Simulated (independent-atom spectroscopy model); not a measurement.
# Electron backscattering and penetration of Tb₃ReB₇

Material: Tb₃ReB₇, density 9.287 g/cm³ (from a DFT-relaxed cell). Monte Carlo simulation with 6000 electron tracks, free-atom Dirac elastic cross sections and the Joy-Luo stopping power; no straggling, secondaries or channelling.

Beam tilt 0° from the normal.

```
beam (keV)  backscatter coefficient  mean exit energy / beam energy  depth holding 99 % of tracks (nm)  median deposition depth (nm)  radius holding 90 % of exits (nm)
         2                     0.39                            0.71                                 37                            11                                 16
         7                     0.40                            0.74                                210                            61                                100
        10                     0.41                            0.75                                360                           100                                180
```

Run: 0.63 s of CPU time on 1 thread of Intel(R) Xeon(R) Processor @ 2.60GHz (shared host), peak memory 0.87 GiB.
